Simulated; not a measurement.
SnS₂:
```xyz
3
Lattice="3.6627 0.0000 0.0000 -1.8314 3.1720 0.0000 0.0000 0.0000 6.0077" Properties=species:S:1:pos:R:3 pbc="T T T"
Sn     0.0000     0.0000     0.0000
S      0.0000     2.1147     1.4619
S      1.8314     1.0573     4.5458
```

Relaxed with r²SCAN+D4.

Task: Decompose the optical modes at the zone centre into irreducible representations, and say which are infrared and Raman allowed.

Result: Point group -3m: Γ_opt = A1g + A2u + Eg + Eu. Infrared: A2u, Eu. Raman: A1g, Eg.

Task: Assign frequencies (DFPT, the unnamed program at the r²SCAN+D4 level (PAW); without the LO–TO term).

Result: Eu 208, Eg 209, A1g 318, A2u 345 cm⁻¹.

Space group P-3m1 (CdI2 type). The r²SCAN+D4 relaxation kept the symmetry of its start; of distortions, only those at the zone centre were tested. Scalar-relativistic: spin–orbit coupling is off unless named, which matters more the heavier the elements.

Potentials: the later of the program's two PAW sets.
